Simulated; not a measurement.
Property card for As

As:
Space group Fd-3m, origin choice 1 (No. 227); a = b = c = 6.002 Å, α = β = γ = 90.00°

```
atom  site  symmetry       x       y       z
----  ----  --------  ------  ------  ------
As      8b      -43m  0.5000  0.5000  0.5000
```
(The calculation used a cell of 2 atoms; values per cell refer to that cell.)

Space group Fd-3m (No. 227), diamond; conventional cell a = 6.0020 Å, b = 6.0020 Å, c = 6.0020 Å, α = 90.00°, β = 90.00°, γ = 90.00°.

Method: the unnamed program at the PBEsol level (PAW). Geometry: relaxed at this level of theory. Other levels are named where they apply.

**Cell and energy**

- Volume per atom: 27.03 Å³
- Density: 4.60 g/cm³

**Electronic structure**

- Electronic character: metallic (no gap)
- Density of states at the Fermi level: 0.52 states/eV per atom (mean over ±0.08 eV)
- Gap with spin–orbit coupling: none (metallic)

**Mechanics**

Bulk modulus (Birch–Murnaghan fit): 503 kbar
Pressure derivative B′: 4.2
Elastic constants (relaxed ions, GPa): C11 = 38.4, C12 = 58.8, C44 = -35.1
Mechanical stability: unstable (C has a negative eigenvalue)

**Phonons**

- Highest zone-centre frequency: 25.0 meV
- Zone-centre stability: no imaginary mode at Γ

The start of the workflow was typed in or built on a structure type; neither database checked (COD, Materials Project) lists it. It is not the phase usual at ambient conditions (space group No. 166). The cell was relaxed with PBEsol under the symmetry of its start. As this level gives no gap, shear constants depend on the k-mesh and smearing (Fermi–Dirac, 0.1 eV here). As this level gives no gap, phonon frequencies hold no LO–TO term and depend on the k-mesh and smearing (Fermi–Dirac, 0.1 eV here). Spin–orbit coupling is left out wherever it is not named.

Potentials: the earlier of the program's two PAW sets. The files were generated under PBE; for other functionals the program regenerates the frozen cores, and for LDA and PBEsol the local potential too.
